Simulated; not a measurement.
**A decomposition energy, worked out: MgCd7**

Level of theory: DFT PBE, scalar-relativistic, plane waves, PAW. Settings: cutoff 420 eV, Γ-centred meshes spaced at most about 0.3 Å⁻¹, and about 0.25 Å⁻¹ or finer for metals (2π included), Gaussian smearing. No spin polarisation.

The zero of energy is the elements' standard structures at the same level; no fitted shifts are applied.

These are static total energies at zero pressure. 

A trial structure of MgCd7 (reached from: random cell; relaxed: space group Pm-3m (No. 221), a = 8.562 Å) has a formation energy of 0.537 eV/atom. At its composition the lowest mixture among the elements and 9 reference phases computed alike (others may be missing) consists of these:

| phase | source | ΔE_f (eV/atom) |
| --- | --- | --- |
| Cd (solid) | element | -0.006 |
| MgCd3 (P6_3/mmc) | COD | -0.071 |

The lowest database cell of Cd (-0.006) lies slightly below the reference, hence the non-zero entry.

Question: Write the balanced decomposition and find its energy per atom, per formula unit and per mole of formula units.

Answer: Balancing Mg and Cd gives MgCd7 → 4 Cd + MgCd3. The left side holds 8 atoms, and the products take 4/8 (Cd) and 4/8 (MgCd3) of them. The mixture therefore lies at 4/8 × (-0.006) + 4/8 × (-0.071) = -0.039 eV/atom. The reaction energy is -0.039 − (0.537) = -0.576 eV/atom. Times 8 atoms that is -4.608 eV per MgCd7, and times 96.485 it is -445 kJ per mole of MgCd7. Decomposition is downhill, so the trial structure is unstable against this mixture.
